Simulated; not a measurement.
CaGaGeH:
```cif
data_HCaGaGe
_chemical_formula_sum 'Ca1 Ga1 Ge1 H1'
_space_group_name_H-M_alt 'P3m1'
_space_group_IT_number 156
_space_group_name_Hall 'P 3 -2"'
_cell_length_a 4.05464
_cell_length_b 4.05464
_cell_length_c 4.56616
_cell_angle_alpha 90.000
_cell_angle_beta 90.000
_cell_angle_gamma 120.000
loop_
_atom_site_label
_atom_site_type_symbol
_atom_site_symmetry_multiplicity
_atom_site_Wyckoff_symbol
_atom_site_fract_x
_atom_site_fract_y
_atom_site_fract_z
_atom_site_occupancy
Ca1 Ca 1 b 0.33333 0.66667 0.99561 1
Ga1 Ga 1 a 0.00000 0.00000 0.56239 1
Ge1 Ge 1 c 0.66667 0.33333 0.42185 1
H1 H 1 a 0.00000 0.00000 0.93895 1
```

Relaxed at zero pressure with the unnamed program at the LDA level (PAW).

Q: The volume is lowered by 9 % and shape and atoms relax at that volume. What pressure results, and how do the axes share the change?

A: 6.4 GPa; a -1.7 %, b -1.7 %, c -5.7 %; the energy rises by 27 meV/atom.

Q: The gap sampled on the k-mesh is 0.22 eV before. And after?

A: 0.10 eV.

Q: Give the new structure.

A: 
Space group P3m1 (No. 156); a = b = 3.984 Å, c = 4.304 Å, α = β = 90.00°, γ = 120.00°

```
atom  site  symmetry       x       y       z
----  ----  --------  ------  ------  ------
Ca      1b       3m.  0.3333  0.6667  0.9897
Ga      1a       3m.  0.0000  0.0000  0.5579
Ge      1c       3m.  0.6667  0.3333  0.4177
H       1a       3m.  0.0000  0.0000  0.9535
```

The phase is kept; no other phase was compared at this pressure.

The workflow started from a Materials Project entry (that database holds measured and hypothetical structures alike); the Crystallography Open Database files this formula in space group No. 156, but the cells were not matched. Its standing as an ambient phase is unchecked. The LDA relaxation kept the symmetry of its start; of distortions, only those at the zone centre were tested. Scalar-relativistic: spin–orbit coupling is off unless named, which matters more the heavier the elements.

Potentials: the later of the program's two PAW sets.
